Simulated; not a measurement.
delafossite-structured EuPtO₂

Computed with an electronic-structure code (plane waves, PAW, 420 eV cutoff): PBE+U (U_eff = 6 eV on Eu 4f), scalar-relativistic, collinear spin, Γ-centred 6×6×6 mesh, 0.05 eV Gaussian smearing; PAW files: the program's generated set soft_2.

```yaml
crystal:
  lattice:
    - [1.87535, 1.08273, 5.82451]
    - [-1.87535, 1.08273, 5.82451]
    - [0.00000, -2.16547, 5.82451]
  atoms:
    - { symbol: Pt, position: [0.00000, 0.00000, 0.00000] }
    - { symbol: Eu, position: [0.50000, 0.50000, 0.50000] }
    - { symbol: O, position: [0.11133, 0.11133, 0.11133] }
    - { symbol: O, position: [0.88867, 0.88867, 0.88867] }
```

This is a trial structure made by placing the elements on a prototype's sites, so it needn't be the stable form.

Starting moments (μB, in the order of the atoms): -0.62, 6.75, 0.0, 0.0.

The open shells were started in several ways at this geometry:
- carried from the relaxation
- from atoms, symmetry kept, no search for lower states
- from atoms, default search
- from atoms, wider search

**Question.** Do they end in different states?

**Answer.** No. All 4 end within 0.5 meV/atom, with a gap of zero (metallic), spin moments Pt -0.56; Eu 6.13; O -0.21 μB and occupations Eu2 up: 0.35 0.99 0.99 1.00 1.00 1.00 1.00; Eu2 down: 0.00 0.00 0.00 0.01 0.01 0.01 0.02.

With a Hubbard U or exact exchange the result depends on the state in which the open shell ends, and a lower one can't be excluded. For elements this heavy, spin–orbit coupling would shift levels and gaps; it isn't included here. Site moments are of spin, integrated over atomic spheres. The k-mesh is coarse, so small energy differences aren't converged.

Run times: 5 of the runs behind this (inputs of 4 atoms) took 6.8 to 86 s of wall time each (median 65 s), on 2 threads of Arm Neoverse V2. Launch command: `dft run input.yaml --threads 2 --pin off --max-ram 2662MiB --backend cpu --events-out ev --progress --plain --runs-dir out`. The hosts were shared with other jobs. The program was a development build.
